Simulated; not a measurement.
Q: Hf (bcc (W type), Im-3m) is relaxed with PBE in a plane-wave PAW code. What lattice parameters of the conventional cell result?

A: a = 3.544 Å.

This is a known high-temperature phase of the composition, computed here at zero pressure and temperature. Symmetry was held in the PBE relaxation. At this level the phase is mechanically unstable. The run is not spin-polarised. Spin–orbit coupling is left out wherever it is not named.

Potentials: the later of the program's two PAW sets.
